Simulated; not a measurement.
Problem. CaMg2Bi2 in space group P-3m1 (No. 164; Mg on 2d, Bi on 2d, Ca on 1a) is relaxed with DFT-PBE with PAW potentials. What lattice parameters of the conventional cell result?

Solution. a = 4.791 Å, c = 7.727 Å.

Problem. Give the free coordinates with the occupied sites.

Solution. In one choice of origin and axes:

```csv
atom,site,symmetry,x,y,z
Mg,2d,3m.,0.6667,0.3333,0.3721
Bi,2d,3m.,0.3333,0.6667,0.2394
Ca,1a,-3m.,0.0000,0.0000,0.0000
```

The workflow started from an entry of the Crystallography Open Database (COD). Its standing as an ambient phase is unchecked. Symmetry was held in the PBE relaxation; its stability against distortions is not shown here. Spin–orbit coupling is left out wherever it is not named.

Potentials: the later of the program's two PAW sets.
